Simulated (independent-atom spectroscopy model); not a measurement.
# Electron backscattering and penetration of Rb₃HS₂O₈

Material: Rb₃HS₂O₈, density 3.451 g/cm³ (from a DFT-relaxed cell). Monte Carlo simulation with 6000 electron tracks, free-atom Dirac elastic cross sections and the Joy-Luo stopping power; no straggling, secondaries or channelling.

Input settings:

```yaml
task: "sem"
elements: ["Rb", "H", "S", "O"]
counts: [3, 1, 2, 8]
density: 3.451   # g/cm^3
beam_energy: [7, 30, 50]   # keV
tilt: 60   # deg
```

Beam tilt 60° from the normal.

| beam (keV) | backscatter coefficient | mean exit energy / beam energy | depth holding 99 % of tracks (nm) | median deposition depth (nm) | radius holding 90 % of exits (nm) |
| --- | --- | --- | --- | --- | --- |
| 7 | 0.45 | 0.74 | 410 | 100 | 270 |
| 30 | 0.45 | 0.76 | 4700 | 1300 | 3100 |
| 50 | 0.47 | 0.77 | 11000 | 3000 | 7200 |

Run: 1.5 s of CPU time on 1 thread of Intel(R) Xeon(R) Processor @ 2.60GHz (shared host), peak memory 0.87 GiB.
